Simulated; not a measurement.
Input file of a DFT run on Pa2N with the program:

```yaml
crystal:
  lattice:
    - [3.3061534768, 0.0, 0.0]
    - [-1.6530767384, 2.8632128997, 0.0]
    - [0.0, 0.0, 5.9558404309]
  atoms:
    - { symbol: Pa, position: [0.3333333333, 0.6666666667, 0.2422607165], spin: 0.05 }
    - { symbol: Pa, position: [0.6666666667, 0.3333333333, 0.7577392835], spin: 0.05 }
    - { symbol: "N", position: [0.0, 0.0, 0.0] }
basis:
  ecutwfc: 420
  ecutrho_ratio: 4
kpoints:
  mp_grid: { grid: [12, 12, 6] }
hamiltonian:
  xc: pbesol
scf:
  occupations: { method: gaussian, width: 0.05 }
output:
  forces: true
  stress: true
  eigenvalues: true
  populations: true
magnetization:
  spin_polarized: true
relax:
  f_tol: 0.01
  max_steps: 40
  cell: { stress_tol: 0.1, fix: [volume] }
```

The start was a prototype's sites filled with these elements, not a measured cell.

What the program printed, in part:

```
band count auto-derived: 34 (N_el = 31.0; filled up to band 16; 20 by the electrons, moments and atoms)
Pseudopotentials: kind: paw
Pseudopotential: Pa, paw, valence charge 13, recommended cutoff 420 eV (normal), Pa.paw
Pseudopotential: N, paw, valence charge 5, recommended cutoff 420 eV (normal), N.paw
Crystal: 3 atoms, lattice volume = 56.379 Å³
Basis set: ecut = 420 eV, 1123 PW (Γ), exchange–correlation on 48×48×80 points (8 copies of the dense FFT grid, shifted against one another)
Bands: 34, of which v1, the nominal top of the filled ones, is band 16 counted from 1 (15 counted from 0)
Symmetry: 12 space group operations
Space group: P-3m1 (ITA 164), of the structure as read, at distance tolerance 3.8e-5 Å
Magnetic group: BNS 164.85 (UNI 1315), of the structure as read, at distance tolerance 3.8e-5 Å
k-points: 100 of 864
Initial density: superposition of atomic densities (chi_scale 0.1, normalization cell, long waves kept (reshape's long-wave potential 0.12 eV rms))
Starting moments: Σ|m| = 0.1 μB on 2 of 3 sites
Initial wavefunctions: pseudopotential atomic-orbital guess
Functional: x = pbesol(κ = 0.804, μ = 0.12346), c = pbesol(β = 0.046)
```

SCF trace (energy estimate counted from the last row; the run made several SCF loops, for ionic steps, more bands or searches for a lower state, numbered loop.iteration):
```
iteration   ΔE (eV)  density residual (eV)
      1.1    -1.106                 4.00e0
      1.2    -0.538                 2.10e0
      1.3     0.104                4.00e-2
      1.4     0.069                1.12e-2
      1.5     0.014                7.72e-3
      1.6   2.7e-04                3.89e-4
      1.7   5.8e-05                3.12e-5
      1.8   4.4e-05                8.00e-7
      1.9   3.4e-05                4.00e-7
     1.10   3.0e-05                3.57e-8
     1.11   2.9e-05                1.42e-8
     1.12   2.9e-05                4.18e-9
      2.1  -2.1e-04                3.29e-3
        …         …                      …
      4.1   1.0e-06               5.03e-10
      4.2     0.000               6.30e-10
      4.3     0.000               1.32e-10
      4.4     0.000               5.69e-12
```

```
SCF converged after 4 iterations
Magnetization:  0.0000 μB (15.5000 up, 15.5000 down)
Absolute magnetization: 0.0000 μB (∫|ρ↑−ρ↓|, with the PAW one-centre terms)
Per-site moments (μB) at R_I (Å): [(0.00000, 0.98729), (0.00000, 0.98729), (0.00000, 0.98729)]
Free energy (F): -27314.722434 eV
E sigma→0 (E₀):  -27314.719955 eV
Entropy (-TS):   -0.004959 eV (-1.653 meV/atom)
Fermi energy:    19.129834 eV
--- Forces (eV/Å), atoms counted from 1 ---
  atom   1  Pa     0.00000000     0.00000000    -0.00013710
  atom   2  Pa     0.00000000     0.00000000     0.00013710
  atom   3  N      0.00000000     0.00000000     0.00000000
--- Stress (GPa, compression-positive) ---
        0.022117       0.000000       0.000000
        0.000000       0.022117       0.000000
        0.000000       0.000000       0.007904
  P = ⅓ Tr σ = 0.0174 GPa (0.174 kbar)
--- Relaxed structure (3 steps of the walk, 2 accepted, 1 SCFs on fresh bases) ---
  F+E_penalty+E_count = -27314.72243398 eV   max|allowed force component| = 1.371e-4 eV/Å   (the final SCF, on the basis selected at the relaxed cell)
  cell:  # Å, volume = 56.3793 Å³
    - [3.30603, 0.00000, 0.00000]
    - [-1.65302, 2.86311, 0.00000]
    - [0.00000, 0.00000, 5.95627]
  atoms:
    - { symbol: Pa, position: [0.33333, 0.66667, 0.24244] }
    - { symbol: Pa, position: [0.66667, 0.33333, 0.75756] }
    - { symbol: N, position: [0.00000, 0.00000, 0.00000] }
--- Löwdin populations: 3 sites ---
  site symbol       q [e]    m [muB]
     0     Pa     12.9008     0.0000
     1     Pa     12.9008     0.0000
     2      N      5.1359     0.0000
```

In short (PBEsol): energy lowered by 0.0 meV/atom, pressure 0.0 GPa, gap on the mesh zero (metallic), no spin moment left.

It took about 90 core-seconds on a shared host.

Spin–orbit coupling, which matters for such heavy elements, is left out. The starting moments died out; a magnetic state reached from other starts isn't excluded.
